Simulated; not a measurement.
TiPt:
```yaml
crystal:
  lattice:
    - [3.18047, 0.00000, 0.00000]
    - [0.00000, 3.18047, 0.00000]
    - [0.00000, 0.00000, 3.18047]
  atoms:
    - { symbol: Pt, position: [0.00000, 0.00000, 0.00000] }
    - { symbol: Ti, position: [0.50000, 0.50000, 0.50000] }
```

Relaxed with PBE. Special points in fractions of this cell's reciprocal vectors: Γ (0.000, 0.000, 0.000); X (0.000, 0.500, 0.000); M (0.500, 0.500, 0.000); R (0.500, 0.500, 0.500).

List the band energies nearest the Fermi level at these points for PBE (plane waves, PAW).

In eV from the Fermi level; about four levels below and three above (degenerate sets whole), none deeper than 8.9 eV; points with the same levels are listed once.

```
k                          below                     above
-  -----------------------------  ------------------------
Γ  -5.63 -5.63 -2.99 -2.99 -2.99  0.63 0.63 2.21 2.21 2.21
X  -3.39 -3.39 -2.43 -1.04 -0.71            0.15 0.15 1.34
M        -4.19 -4.19 -1.48 -0.86            0.04 0.04 1.02
R  -1.97 -1.97 -1.97 -1.42 -1.42            2.20 2.20 3.94
```

Space group Pm-3m (CsCl type). The workflow started from an entry of the Crystallography Open Database (COD). Whether it is the stable phase at ambient conditions was not checked. The PBE relaxation kept the symmetry of its start; whether a distortion lowers the energy is not shown. No spin polarisation was allowed. Scalar-relativistic: spin–orbit coupling is off unless named, which matters more the heavier the elements.

Potentials: the later of the program's two PAW sets.
